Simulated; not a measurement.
A run. Input:

Input:
```yaml
crystal:
  lattice:
    - [5.7333732235, 0.0, 0.0]
    - [0.0, 5.7333732235, 0.0]
    - [0.0, 0.0, 5.7333732235]
  atoms:
    - { symbol: Cs, position: [0.5, 0.5, 0.5] }
    - { symbol: Pb, position: [0.0, 0.0, 0.0] }
    - { symbol: Cl, position: [0.0, 0.0, 0.5] }
    - { symbol: Cl, position: [0.5, 0.0, 0.0] }
    - { symbol: Cl, position: [0.0, 0.5, 0.0] }
kpoints:
  mp_grid: { grid: [5, 5, 5] }
  band_path:
    path:
      - [[0.0, 0.0, 0.0], [0.0, 0.5, 0.0], [0.5, 0.5, 0.0], [0.0, 0.0, 0.0], [0.5, 0.5, 0.5], [0.0, 0.5, 0.0]]  # Γ-X-M-Γ-R-X
      - [[0.5, 0.5, 0.5], [0.5, 0.5, 0.0]]  # R-M
      - [VBM, CBM]
    npoints: 18
basis: { xc_grid: 2 }
hamiltonian:
  xc: pbe
  pseudopotentials: { kind: paw }
scf:
  n_extra_bands: 10
  convergence: { dr2_threshold: 0.0000000001 }
  occupations: { method: fixed }
checkpoint: { write: static.run }
output:
  forces: true
  stress: true
  eigenvalues: true
  cutoff_correction: 700 eV
  dos:
    e_range: [-15.0, 12.0]
    de: 0.05
    nscf_kmesh: { grid: [8, 8, 8] }
    projected: { site_lists: { cell: [Cl, Cs, Pb] } }
```

Output (shortened):

```
Pseudopotential: Cs, paw, valence charge 9
Pseudopotential: Pb, paw, valence charge 14
Pseudopotential: Cl, paw, valence charge 7
Functional definition: PBE
Crystal: 5 atoms, lattice volume = 188.465 Å³
Basis set: ecut = 420 eV, 3743 PW (Γ), exchange–correlation on 80×80×80 points (8 copies of the dense FFT grid, shifted against one another)
Bands: 32, of which v1, the nominal top of the filled ones, is band 22 counted from 1 (21 counted from 0)
Symmetry: 48 space group operations
Space group: Pm-3m (ITA 221), of the structure as read, at distance tolerance 5.7e-5 Å
k-points: 10 of 125
SCF iter   1: F=—  HF=-20823.347185 eV  |F-HF|=—  |Δ(HF+E_count)|=         —  Δρ=5.65e-4  dr2=3.00e-4  ethr=1.77e-3  ⟨swp⟩=5.2  Hψ=1355  notcnv=0  defer=56
preconditioner: auto → Resta (q_TF=auto, 2.141 Å⁻¹)
SCF iter   2: F=—  HF=-20823.346491 eV  |F-HF|=—  |Δ(HF+E_count)|=   6.94e-4  Δρ=2.16e-4  dr2=4.11e-5  ethr=6.82e-7  ⟨swp⟩=3.1  Hψ=735  notcnv=0  defer=78
SCF iter   3: F=—  HF=-20823.346567 eV  |F-HF|=—  |Δ(HF+E_count)|=   7.64e-5  Δρ=1.05e-4  dr2=8.97e-6  ethr=9.35e-8  ⟨swp⟩=2.0  Hψ=510  notcnv=0  defer=75
SCF iter   4: F=—  HF=-20823.346587 eV  |F-HF|=—  |Δ(HF+E_count)|=   1.99e-5  Δρ=2.03e-5  dr2=6.88e-7  ethr=2.04e-8  ⟨swp⟩=2.0  Hψ=465  notcnv=0  defer=62
SCF iter   5: F=—  HF=-20823.346592 eV  |F-HF|=—  |Δ(HF+E_count)|=   5.13e-6  Δρ=6.84e-6  dr2=1.14e-7  ethr=1.56e-9  ⟨swp⟩=2.0  Hψ=470  notcnv=0  defer=47
SCF iter   6: F=—  HF=-20823.346592 eV  |F-HF|=—  |Δ(HF+E_count)|=   1.01e-7  Δρ=9.97e-7  dr2=2.95e-9  ethr=2.60e-10  ⟨swp⟩=2.1  Hψ=506  notcnv=0  defer=45
SCF iter   7: F=—  HF=-20823.346592 eV  |F-HF|=—  |Δ(HF+E_count)|=   7.23e-9  Δρ=2.72e-7  dr2=1.38e-10  ethr=6.69e-12  ⟨swp⟩=2.0  Hψ=503  notcnv=0  defer=45
SCF iter   8: F=-20823.346592 eV  HF=-20823.346592 eV  |F-HF|=3.64e-12  |Δ(HF+E_count)|=  9.46e-11  Δρ=5.18e-8  dr2=4.52e-12  ethr=1.00e-12  ⟨swp⟩=13.7  Hψ=2142  notcnv=0
SCF 1 converged in 8 iterations: F = -20823.346592 eV  dr2 = 4.52e-12
NSCF: frozen V_eff on 20 k-points
NSCF: frozen V_eff on 20 k-points
NSCF: frozen V_eff on 18 k-points
NSCF: frozen V_eff on 3 k-points
NSCF: frozen V_eff on 3 k-points
NSCF: frozen V_eff on 3 k-points
NSCF: frozen V_eff on 3 k-points
NSCF: frozen V_eff on 3 k-points
NSCF: frozen V_eff on 129 k-points
NSCF: frozen V_eff on 35 k-points
SCF converged after 8 iterations
Free energy (F): -20823.346592 eV
Harris-Foulkes:  -20823.346592 eV  (|F-HF|=3.64e-12)
Internal energy: -20823.346592 eV  (E = F + TS)
E sigma→0 (E₀):  -20823.346592 eV
Estimated correction to a cutoff of 700 eV: -0.001219 eV
Fermi energy:    2.625663 eV
--- Per-component energies (eV) ---
  E_band       = -259.078276
  E_kinetic    = 910.582796
  E_local      = -2747.609487  (includes V_loc(G=0)·N_el)
  E_nonlocal   = 465.524055
  E_hartree    = 1038.986319
  E_xc         = -717.264979
  E_vxc        = -625.475074  (∫ρ·V_xc dr)
  E_paw        = -17446.660222  (= ΣΔE_a)
  E_vpaw       = -340.073627  (= ΣTr[D̂ρ^β])
  E_aug_tail   = 0.000322  (compensation charges beyond the density's cutoff)
  E_ewald      = -2326.905397
  E_smearing   =  0.000000  (= −TS)
  E_closure    =  0.000000  (closes the sum)
  Σ components = -20823.346592   (vs F -20823.346592, Δ=0.00e0)
  [band-id]    e_kinetic+e_local+e_nonlocal+2·e_hartree+e_vxc+e_vpaw+e_augmentation_tail = -259.078377   (vs E_band -259.078276, Δ=-1.01e-4)
--- Forces (eV/Å), atoms counted from 1 ---
  atom   1  Cs     0.00000000     0.00000000     0.00000000
  atom   2  Pb     0.00000000     0.00000000     0.00000000
  atom   3  Cl     0.00000000     0.00000000     0.00000000
  atom   4  Cl     0.00000000     0.00000000     0.00000000
  atom   5  Cl     0.00000000     0.00000000     0.00000000
  max |Σ_I F_I| component: 0.0 eV/Å
--- Stress (GPa, compression-positive) ---
        0.000470       0.000000       0.000000
        0.000000       0.000470       0.000000
        0.000000       0.000000       0.000470
  P = ⅓ Tr σ = 0.0005 GPa (0.005 kbar)
--- Band table (eV; the first three rows and the last of 10) ---
  k-point 0: bands = ["-17.9017", "-13.3864", "-13.3864", "-13.2262", "-13.2262", "-13.2262", "-11.4191", "-10.7372", "-10.7372", "-4.6901", "-4.6901", "-4.6901", "-3.3161", "-0.9027", "-0.9027", "-0.9027", "1.0002", "1.0002", "1.0002", "1.0773", "1.0773", …
  k-point 1: bands = ["-17.9012", "-13.3864", "-13.3622", "-13.2266", "-13.2266", "-13.2262", "-11.3784", "-10.8196", "-10.7367", "-4.6881", "-4.6852", "-4.6852", "-3.6628", "-0.8779", "-0.8779", "-0.2456", "0.9666", "0.9692", "0.9692", "1.0466", "1.0466", …
  k-point 2: bands = ["-17.9004", "-13.3863", "-13.3220", "-13.2271", "-13.2271", "-13.2262", "-11.2599", "-11.0068", "-10.7358", "-4.6848", "-4.6772", "-4.6772", "-4.0439", "-0.8359", "-0.8359", "0.4415", "0.9138", "0.9138", "0.9139", "1.0011", "1.0011", …
  k-point 9: bands = ["-17.8983", "-13.2835", "-13.2835", "-13.2280", "-13.2280", "-13.2280", "-11.1025", "-11.0324", "-11.0324", "-5.1857", "-4.7233", "-4.7233", "-4.7146", "0.4355", "0.4854", "0.4854", "0.6218", "0.6218", "1.3060", "1.3060", "1.3366", …
```

Cost: around 25 core-seconds (rough) on shared cores.

This is a known high-temperature phase of the composition, computed here at zero pressure and temperature. The cell was relaxed with PBE under the symmetry of its start; its stability against distortions is not shown here. Spin–orbit coupling is left out wherever it is not named. The Fermi energy printed is the highest filled level on the 5×5×5 mesh, which misses R, where both band edges lie; the valence band maximum there is at 3.13 eV.

Potentials: the later of the program's two PAW sets.

The program is a plane-wave DFT code.
